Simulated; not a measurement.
```yaml
crystal:
  lattice:
    - [0.0, 2.6197584303, 2.6197584303]
    - [2.6197584303, 0.0, 2.6197584303]
    - [2.6197584303, 2.6197584303, 0.0]
  atoms:
    - { symbol: Pa, position: [0.5, 0.5, 0.5], spin: 2.0 }
    - { symbol: B, position: [0.0, 0.0, 0.0] }
basis:
  ecutwfc: 420
  ecutrho_ratio: 4
kpoints:
  mp_grid: { grid: [12, 12, 12] }
hamiltonian:
  xc: pbesol
scf:
  occupations: { method: gaussian, width: 0.05 }
output:
  forces: true
  stress: true
  eigenvalues: true
  populations: true
magnetization:
  spin_polarized: true
```

Q: What does this input ask for?

A: It asks for a single-point calculation of PaB with PBEsol (scalar-relativistic), a cutoff of 420 eV (density cutoff 4 times that), a Γ-centred 12×12×12 mesh and Gaussian smearing of 0.05 eV, with collinear spin, starting moments 2.00, 0.00 μB on the atoms in order. Forces, stress and eigenvalues are wanted, and also Löwdin populations.

Q: How large is the problem?

A: 16 valence electrons, 725 plane waves at Γ, 48 symmetry operations and 72 irreducible k-points; it took 12 SCF iterations in all.

The structure was built from a prototype; whether the compound forms in it isn't claimed.

Cost: the PBEsol single point behind this (2 atoms in its input) needed 5.6 s of wall time on 4 threads (processor not recorded). The program was a development build.
